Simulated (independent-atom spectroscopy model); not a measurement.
## Ion backscattering of Zn₂InCuS₄

Material: Zn₂InCuS₄, density 4.34 g/cm³ (from a DFT-relaxed cell). Simulated ion backscattering from a thin film (Rutherford cross sections with L'Ecuyer screening, mean atomic weights, no energy loss or resonances); ideal resolution, and atoms about as light as the ion give no peak.

Conditions: 2.3 MeV ⁴He ions, scattering angle 170°.

| energy (keV) | assignment | relative intensity | kinematic factor | cross section (b/sr) |
| --- | --- | --- | --- | --- |
| 1398 | S | 41.7 | 0.6076 | 0.246 |
| 1791 | Cu | 35.0 | 0.7785 | 0.827 |
| 1803 | Zn | 74.9 | 0.7840 | 0.885 |
| 2003 | In | 100.0 | 0.8707 | 2.36 |

Question: How do the shares of the listed intensity compare with the atomic fractions?

Answer: In: 39.8 % of the intensity, 12.5 % of the atoms; Zn: 29.8 % of the intensity, 25.0 % of the atoms; S: 16.6 % of the intensity, 50.0 % of the atoms; Cu: 13.9 % of the intensity, 12.5 % of the atoms. The Rutherford cross section grows roughly as Z².
